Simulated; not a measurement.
LiBr:
```
LiBr
1.0
    0.00000     2.74004     2.74004
    2.74004     0.00000     2.74004
    2.74004     2.74004     0.00000
Li Br
1 1
Direct
  0.00000   0.00000   0.00000
  0.50000   0.50000   0.50000
```

Relaxed with r²SCAN.

Question: Map the valence electron density (e/Å³), cut off at 1 on the plane through (0.000, 0.000, 0.000) spanned by u = [1, 0, 0] and v = [0, 1, -1] in lattice vectors, from the unnamed program at the r²SCAN level (PAW).

Answer: x is the fraction of u, y of v (the angle between them is 90°; rows are the nearest grid lines); atoms in the plane: Li at (0.00, 0.00), Br at (0.50, 0.50).
```
y \ x   0.000  0.105  0.158  0.263  0.368  0.474  0.526  0.632  0.737  0.842  0.895   1.00
------  -----  -----  -----  -----  -----  -----  -----  -----  -----  -----  -----  -----
1.00     1.00   1.00  0.269  0.038  0.046  0.051  0.051  0.046  0.038  0.269   1.00   1.00
0.947    1.00   1.00  0.180  0.044  0.056  0.064  0.064  0.056  0.044  0.180   1.00   1.00
0.842   0.269  0.084  0.065  0.097  0.162  0.210  0.210  0.162  0.097  0.065  0.084  0.269
0.789   0.054  0.056  0.073  0.157  0.299  0.409  0.409  0.299  0.157  0.073  0.056  0.054
0.684   0.041  0.075  0.129  0.380  0.865   1.00   1.00  0.865  0.380  0.129  0.075  0.041
0.632   0.046  0.090  0.162  0.535   1.00   1.00   1.00   1.00  0.535  0.162  0.090  0.046
0.526   0.051  0.109  0.209  0.757   1.00  0.162  0.162   1.00  0.757  0.209  0.109  0.051
0.474   0.051  0.109  0.209  0.757   1.00  0.162  0.162   1.00  0.757  0.209  0.109  0.051
0.368   0.046  0.090  0.162  0.535   1.00   1.00   1.00   1.00  0.535  0.162  0.090  0.046
0.316   0.041  0.075  0.129  0.380  0.865   1.00   1.00  0.865  0.380  0.129  0.075  0.041
0.211   0.054  0.056  0.073  0.157  0.299  0.409  0.409  0.299  0.157  0.073  0.056  0.054
0.158   0.269  0.084  0.065  0.097  0.162  0.210  0.210  0.162  0.097  0.065  0.084  0.269
0.0526   1.00   1.00  0.180  0.044  0.056  0.064  0.064  0.056  0.044  0.180   1.00   1.00
0.000    1.00   1.00  0.269  0.038  0.046  0.051  0.051  0.046  0.038  0.269   1.00   1.00
```

The density is the valence pseudo-density with augmentation charge, so density and ELF within about 1 Å of a nucleus are not all-electron values.

Space group Fm-3m (rock salt). Symmetry was held in the r²SCAN relaxation; phonons on a q-mesh show no instability.

Potentials: the later of the program's two PAW sets.
